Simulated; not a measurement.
**CdSe in 11 trial structures**

CdSe was placed in 11 structures, taken from a database of computed structures, borrowed from other compounds or built from prototypes, and relaxed with PBEsol and then r2SCAN+rVV10, symmetry kept. Energies are static, from a final single point; gaps are the least over its mesh and special points. Computed values for non-magnetic cells; some structures come from databases, others from prototypes and may be hypothetical.

```
                         start   ends in  volume (Å³/atom)  energy, r2SCAN+rVV10 (meV/atom)  gap, r2SCAN+rVV10 (eV)        shaken (PBEsol)
                      rocksalt     Fm-3m             22.61                               59                    0.03  distorts, same energy
                      wurtzite    P6_3mc             28.41                                0                    1.09      returns (8 atoms)
            TlCl type (No. 63)      Cmcm             24.70                              176                    0.36          falls 105 meV
database cell P6_3mc (4 atoms)    P6_3mc             28.41                                0                    1.09      returns (8 atoms)
 database cell F-43m (2 atoms)     F-43m             28.40                                0                    1.02      returns (8 atoms)
                    h-MgO type  P6_3/mmc             27.07                               87                    0.68           falls 91 meV
            InSe type (No. 12)      Cmcm             24.69                              176                    0.36          falls 105 meV
                    zincblende     F-43m             28.40                                0                    1.02      returns (8 atoms)
                     NiAs type  P6_3/mmc             22.91                               94                    0.59      returns (8 atoms)
            LiH type (No. 225)     Fm-3m             22.61                               59                    0.03  distorts, same energy
            HgF type (No. 139)    I4/mmm             26.43                              200                    0.25             not tested
```
Energies count from the lowest cell; the last column tells what a randomly displaced small cell does when relaxed without symmetry, which tests only the distortions that fit it.

The two lowest cells, from database cell P6_3mc (4 atoms) and database cell F-43m (2 atoms), differ by 0 meV an atom, too little for a functional to decide. With PBEsol some shaken cells land within 15 meV an atom of the lowest symmetric one. Other structures, not tried here, could lie lower.

The start from wurtzite relaxes into the same structure as database cell P6_3mc (4 atoms). The start from zincblende relaxes into the same structure as database cell F-43m (2 atoms). The start from LiH type (No. 225) relaxes into the same structure as rocksalt. The start from InSe type (No. 12) relaxes into the same structure as TlCl type (No. 63). The cells shaken are PBEsol's, whose volumes can differ from those tabled by ten per cent. The falls are PBEsol's, in meV an atom on the shaken cell's own mesh; a cell that falls isn't a minimum, and its place in the table may change once it distorts.

The cells in order of energy (the first three):
- database cell P6_3mc (4 atoms): P6_3mc, 28.41 Å³ an atom. Cd has 4 Se at 2.64–2.65 Å; Se has 4 Cd at 2.64–2.65 Å.
- database cell F-43m (2 atoms): F-43m, 28.40 Å³ an atom. Cd has 4 Se at 2.64 Å; Se has 4 Cd at 2.64 Å.
- rocksalt: Fm-3m, 22.61 Å³ an atom. Cd is surrounded by 6 Se at 2.83 Å; Se is surrounded by 6 Cd at 2.83 Å.

The lowest symmetric cell:
```
CELL_PARAMETERS angstrom
4.31686 0.00000 0.00000
-2.15843 3.73851 0.00000
0.00000 0.00000 7.04219
ATOMIC_POSITIONS crystal
Cd 0.66667 0.33333 0.50006
Cd 0.33333 0.66667 0.00006
Se 0.66667 0.33333 0.87580
Se 0.33333 0.66667 0.37580
```

The runs are scalar-relativistic, without spin-orbit coupling.

Wall times: r2SCAN+rVV10 single point (11 runs, 2 to 4 atoms), 4.3 s to 1.8 min each; r2SCAN+rVV10 relaxation (11 runs, 2 to 4 atoms), 11 s to 4 min each; PBEsol relaxation (21 runs, 2 to 8 atoms), 2.7 s to 16 min each. They ran on 2 threads of various Arm Neoverse and Intel Xeon processors. Launch command: `dft run input.yaml --threads 2 --pin off --max-ram 2211MiB --backend cpu --events-out ev --progress --plain --runs-dir out`. Each time covers all that its run computed. The hosts were shared, so the times are rough. The program was a development build.
